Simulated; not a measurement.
AlBW:
```xyz
6
Lattice="1.6104 -6.9978 0.0000 1.6104 6.9978 0.0000 0.0000 0.0000 3.1205" Properties=species:S:1:pos:R:3 pbc="T T T"
W      1.6104     5.7357     2.3404
W      1.6104    -5.7357     0.7801
Al     1.6104    -2.7978     0.7801
Al     1.6104     2.7978     2.3404
B      1.6104    -0.4774     0.7801
B      1.6104     0.4774     2.3404
```

Relaxed with PBE. Special points in fractions of this cell's reciprocal vectors: Γ (0.000, 0.000, 0.000); Y (-0.500, 0.500, 0.000); C0 (-0.263, 0.737, 0.000); Σ0 (0.263, 0.263, 0.000); Z (0.000, 0.000, 0.500); A0 (0.263, 0.263, 0.500); E0 (-0.263, 0.737, 0.500); T (-0.500, 0.500, 0.500); S (0.000, 0.500, 0.000); R (0.000, 0.500, 0.500).

Problem. List the band energies nearest the Fermi level at these points for PBE in a plane-wave PAW code.

Solution. In eV from the Fermi level; about four levels below and three above (degenerate sets whole), none deeper than 8.9 eV; points with the same levels are listed once.

```tsv
k	below	above
Γ	-4.51 -4.05 -3.08 -0.67	0.04 0.33 0.99
Y	-4.59 -4.31 -4.16 -2.54	0.07 0.31 0.32
C0	-2.64 -1.91 -1.80 -1.14	1.06 1.32 1.73
Z	-3.57 -3.57 -0.13 -0.13	0.34 0.34 2.46 2.46
A0	-2.46 -2.46 -2.09 -2.09	2.39 2.39 2.49 2.49
T	-3.86 -3.86 -0.29 -0.29	0.16 0.16 2.07 2.07
S	-2.46 -1.92 -1.79 -1.15	1.09 1.30 1.35
R	-2.40 -2.40 -2.09 -2.09	2.25 2.25 2.49 2.49
```

Space group Cmcm. The workflow started from an entry of the Crystallography Open Database (COD, 293 K). Its standing as an ambient phase is unchecked. The PBE relaxation kept the symmetry of its start; its stability against distortions is not shown here. The run is not spin-polarised. Spin–orbit coupling is left out wherever it is not named.

Potentials: the later of the program's two PAW sets.
